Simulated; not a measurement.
HfS$_{2}$ (CdI2 type, space group No. 164), r²SCAN (plane waves, PAW), all energies at zero smearing, with the estimated change up to a 700 eV cutoff added, with one set of potentials and settings (totals compare only within such a set). Cell of 3 atoms (1 Hf, 2 S): -17550.832 eV.

```
element                reference phase  E (eV/atom)
-------  -----------------------------  -----------
Hf       P6_3/mmc, 2 atoms in the cell  -15733.7929
S           P2/c, 32 atoms in the cell    -905.8150
```

Formation energy per atom, worked out: (-17550.832 − 1×(-15733.7929) − 2×(-905.8150))/3 = -1.803 eV/atom (-174 kJ per mol of atoms), at 0 K, without zero-point energy or fitted corrections.

Space group P-3m1 (CdI2 type). The cell was relaxed with r²SCAN under the symmetry of its start. The run is not spin-polarised. A crystal of weakly bound layers computed without a dispersion correction: the cell and the soft elastic constants depend strongly on that. The references are the lowest solids computed at this level, not always the standard phases. Spin–orbit coupling is left out wherever it is not named.

Potentials: the earlier of the program's two PAW sets.
